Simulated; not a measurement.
**CmTlO2 (NaFeO2-type structure)**

The computed numbers are results of PBE+U (U_eff = 4 eV on Cm 5f), scalar-relativistic (collinear spin) in a plane-wave PAW code at 420 eV, 6×6×6 k-mesh, Gaussian smearing of 0.05 eV. The datasets are the program's generated set soft_2.

```yaml
crystal:
  lattice:
    - [1.82461, 1.05344, 6.51307]
    - [-1.82461, 1.05344, 6.51307]
    - [0.00000, -2.10688, 6.51307]
  atoms:
    - { symbol: Tl, position: [0.50000, 0.50000, 0.50000] }
    - { symbol: Cm, position: [0.00000, 0.00000, 0.00000] }
    - { symbol: O, position: [0.27372, 0.27372, 0.27372] }
    - { symbol: O, position: [0.72628, 0.72628, 0.72628] }
```

The structure was built from a prototype; whether the compound forms in it isn't claimed.

Starting moments: Cm 7.1 μB on each such atom, all parallel.

The open shells were started in several ways at this geometry:
- carried from the relaxation
- from atoms, symmetry kept, no search for lower states
- from atoms, default search
- from atoms, wider search

Q: Do they end in different states?

A: No. All 4 end within 0.5 meV/atom, with a gap of 1.13 eV, spin moments Cm 6.45 μB and occupations Cm2 up: 1.00 1.00 1.00 1.00 1.00 1.00 1.00; Cm2 down: 0.00 0.01 0.01 0.01 0.03 0.03 0.04.

For elements this heavy, spin–orbit coupling would shift levels and gaps; it isn't included here. Site moments are of spin, integrated over atomic spheres.

Time and hardware: 4 of the runs behind this (inputs of 4 atoms) took 4.7 to 10 s of wall time each, on 2 threads of Arm Neoverse V2. Launch command: `dft run input.yaml --threads 2 --pin off --max-ram 3072MiB --backend cpu --events-out ev --progress --plain --runs-dir out`. The hosts were shared, so the times are rough. The program was a development build.
